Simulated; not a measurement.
Ti$_{2}$Pd (MoSi2 or CaC2 type, I4/mmm) at seven volumes, PBE (plane waves, PAW), shape and atoms relaxed at each. One row is withheld.

| V (Å³/atom) | P (GPa) |
|---|---|
| 14.742 | 16.16 |
| 15.228 | ? |
| 15.714 | 4.55 |
| 16.200 | -0.01 |
| 16.686 | -3.90 |
| 17.172 | -7.21 |
| 17.658 | -10.04 |

### Question
Fit the shown pressures and predict the withheld one.

### Answer
P = (3/2)B₀(x^(7/2) − x^(5/2))[1 + (3/4)(B′ − 4)(x − 1)] with x = (V₀/V)^(2/3). Least squares on the six rows gives V₀ = 16.199 Å³/atom, B₀ = 140 GPa, B′ = 4.29. At V = 15.228, x = 1.0421 and P = 9.88 GPa. The run itself gave 9.90 GPa.

The workflow started from an entry of the Crystallography Open Database (COD). Whether it is the stable phase at ambient conditions was not checked. The cell was relaxed with PBE under the symmetry of its start; whether a distortion lowers the energy is not shown. The run is not spin-polarised.

Potentials: the later of the program's two PAW sets.
